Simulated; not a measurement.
## KCr3O8, first-principles data

KCr$_{3}$O$_{8}$:
```xyz
12
Lattice="4.2751 2.7195 0.0000 -4.2751 2.7195 0.0000 -0.6808 0.0000 7.6190" Properties=species:S:1:pos:R:3 pbc="T T T"
K      0.0000     0.0000     0.0000
Cr    -0.3404     0.0000     3.8095
Cr    -1.5606     2.7195     5.3654
Cr     0.8798     2.7195     2.2537
O     -2.7330     2.7195     4.2237
O      2.0522     2.7195     3.3953
O      1.4926     2.7195     0.7821
O     -2.1734     2.7195     6.8369
O     -0.0604     4.0883     2.4319
O     -0.6204     1.3507     5.1871
O     -0.6204     4.0883     5.1871
O     -0.0604     1.3507     2.4319
```
The run is spin-polarised; directions of the spins, atom by atom: 0 ↓ 0 0 0 0 0 0 0 0 0 0.

Space group C2/m (No. 12); conventional cell a = 8.5502 Å, b = 5.4390 Å, c = 7.6494 Å, α = γ = 90.00°, β = 95.11°.

Method: r²SCAN in a plane-wave PAW code. The cell and atoms are relaxed at this level. Other levels are named where they apply.

Cell and energy:

Volume per atom: 14.76 Å³
Density: 3.03 g/cm³
Formation energy from the elements (no fitted shifts): -2.03 eV/atom

Electronic structure:

* **Band gap**: 1.22 eV (indirect)
* **Valence-band maximum**: at L2 (k = 0.000, 0.500, 0.500 in fractions of the reciprocal vectors)
* **Conduction-band minimum**: at Γ
* **Smallest direct gap on the standard path**: 1.41 eV
* **Electron effective mass**: 0.77, 1.2, 4.3 mₑ (principal values)
* **Hole effective mass**: 1.1, 13, 23 mₑ (principal values)

Magnetism:

- Magnetic order: ferromagnetic
- Net moment: 0.25 μB per atom

Mechanics:

Bulk modulus (Birch–Murnaghan fit): 27.4 GPa
Pressure derivative B′: 4.7

Charges:

Bader charges: K +0.91, Cr +1.99 to +2.20, O -0.97 to -0.80 e

The workflow started from a Materials Project entry (that database holds measured and hypothetical structures alike); the Crystallography Open Database files this formula in space group No. 12, but the cells were not matched. Its standing as an ambient phase is unchecked. The cell was relaxed with r²SCAN under the symmetry of its start; whether a distortion lowers the energy is not shown. Magnetic state: ferromagnetic, since the cell holds only one magnetic Cr; antiferromagnetic orders need a larger cell and were not tried, so this is not a proven ground state. Other orbital occupations within this spin state were not tried. No Hubbard U is applied. The references are the lowest solids computed at this level, not always the standard phases (solids in place of the gases).

Potentials: the earlier of the program's two PAW sets. The files were generated under PBE; for other functionals the program regenerates the frozen cores, and for LDA and PBEsol the local potential too.
